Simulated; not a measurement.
## How far is this In5O from the hull?

The calculation used DFT PBE, scalar-relativistic, plane waves, PAW. All cells share a 420 eV cutoff and Γ-centred k meshes spaced at most about 0.3 Å⁻¹ (about 0.25 or finer for metals, 2π included). No spin polarisation.

Formation energies are uncorrected and refer to the elements' standard structures at the same level (O₂ as a molecule).

All energies are static (0 K, no zero-point motion). O stands nearly free of neighbours here, and without spin polarisation the energy of such atoms comes out too high.

The competitors are the elements and 4 reference phases of this chemical system (from databases or known types: In2O, In2O3, InO, InO2), relaxed at the same level; other known phases may be missing.

The candidate was reached from: TmCu5 type (F-43m).

```xyz
6
Lattice="0.0000 4.2915 4.2915 4.2915 0.0000 4.2915 4.2915 4.2915 0.0000" Properties=species:S:1:pos:R:3 pbc="T T T"
In    5.3679    5.3679    5.3679
In    5.3679    3.2152    3.2152
In    3.2152    3.2152    5.3679
In    3.2152    5.3679    3.2152
In    2.1458    2.1458    2.1458
O     0.0000    0.0000    0.0000
```

Question: Is it stable, and against what?

Answer: Not stable. Its formation energy is 0.328 eV/atom. The lowest competing mixture at this composition is this:

| phase | space group | source | share of atoms | ΔE_f (eV/atom) |
| --- | --- | --- | --- | --- |
| In | - | element | 0.7222 | -0.0017 |
| In2O3 | Ia-3 (No. 206) | Materials Project | 0.2778 | -1.556 |

The lowest database cell of In (-0.0017) lies slightly below the reference, hence the non-zero entry.

The mixture lies at -0.433 eV/atom, and the candidate lies 0.76 eV/atom above it. The candidate matches no cell in the subsets of the Crystallography Open Database and the Materials Project at hand. The margin is far too high for a likely synthesis.
